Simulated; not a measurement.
YPd₂Si₂ (space group I4/mmm)

```
YPd2Si2
1.0
   -2.07704     2.07704     4.98975
    2.07704    -2.07704     4.98975
    2.07704     2.07704    -4.98975
Y Si Pd
1 2 2
Cartesian
  0.00000   0.00000   0.00000
  0.00000   0.00000   6.15541
  0.00000   0.00000   3.82409
  0.00000   2.07704   2.49488
  2.07704   0.00000   2.49488
```

In each cell atom 3 (Si, nearest neighbour Si at 2.331 Å; its periodic images, 4.2 Å or more away, move with it) moves by s·(0.000, 0.000, 1.000) (along Cartesian z), the rest being held.

All values below come from PBE (plane waves to 420 eV, PAW, scalar-relativistic). k mesh 13×13×13 (Γ-centred), Fermi-Dirac smearing 0.05 eV. E stands for the smeared free energy. Left out: 1 of 11 points, with atoms too close for the PAW data. With partly filled bands, energies and forces of such displacements shift with the k mesh and the smearing. F∥ is the force on the atom along that direction. YPd2Si2 is run without spin polarisation. YPd2Si2 was relaxed with its symmetry unable to fall. ΔE is measured from the undisplaced structure.

Predict the ΔE (meV/cell) and F∥ (eV/Å) at s (Å) = -0.700, -0.560, -0.420, -0.280, -0.140, 0.140, 0.280, 0.560.


```json
[
 {"s (Å)": "-0.700", "ΔE (meV/cell)": "2248", "F∥ (eV/Å)": "5.411"},
 {"s (Å)": "-0.560", "ΔE (meV/cell)": "1526", "F∥ (eV/Å)": "4.842"},
 {"s (Å)": "-0.420", "ΔE (meV/cell)": "907", "F∥ (eV/Å)": "3.958"},
 {"s (Å)": "-0.280", "ΔE (meV/cell)": "427", "F∥ (eV/Å)": "2.865"},
 {"s (Å)": "-0.140", "ΔE (meV/cell)": "114", "F∥ (eV/Å)": "1.570"},
 {"s (Å)": "0.140", "ΔE (meV/cell)": "139", "F∥ (eV/Å)": "-2.097"},
 {"s (Å)": "0.280", "ΔE (meV/cell)": "631", "F∥ (eV/Å)": "-5.142"},
 {"s (Å)": "0.560", "ΔE (meV/cell)": "3511", "F∥ (eV/Å)": "-17.236"}
]
```

(A displaced cell: forces are minus the slopes of the energy, force constants its curvatures, and phonons follow from these.)
